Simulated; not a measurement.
A starting guess for Tl:

```yaml
crystal:
  lattice:
    - [3.46000, 0.00000, 0.00000]
    - [-1.73000, 2.99645, 0.00000]
    - [0.00000, 0.00000, 5.53254]
  atoms:
    - { symbol: Tl, position: [0.33333, 0.66667, 0.75000] }
    - { symbol: Tl, position: [0.66667, 0.33333, 0.25000] }
```

What pressure does PBE+D3(BJ) (plane waves, PAW) find here?

1.1 GPa.

Cell and atoms are relaxed under the start's symmetry. What changes?

The volume grows by 3.0 % and the energy changes by -3 meV/atom; space group P6_3/mmc. Structure at the end of this first relaxation, on a coarse k-mesh:
```yaml
crystal:
  lattice:
    - [3.49309, 0.00000, 0.00000]
    - [-1.74654, 3.02510, 0.00000]
    - [0.00000, 0.00000, 5.59276]
  atoms:
    - { symbol: Tl, position: [0.33333, 0.66667, 0.75000] }
    - { symbol: Tl, position: [0.66667, 0.33333, 0.25000] }
```

Symmetry was held in the PBE+D3(BJ) relaxation. The pairwise dispersion correction was not fitted to metals. Spin–orbit coupling is left out wherever it is not named.

Potentials: the later of the program's two PAW sets.
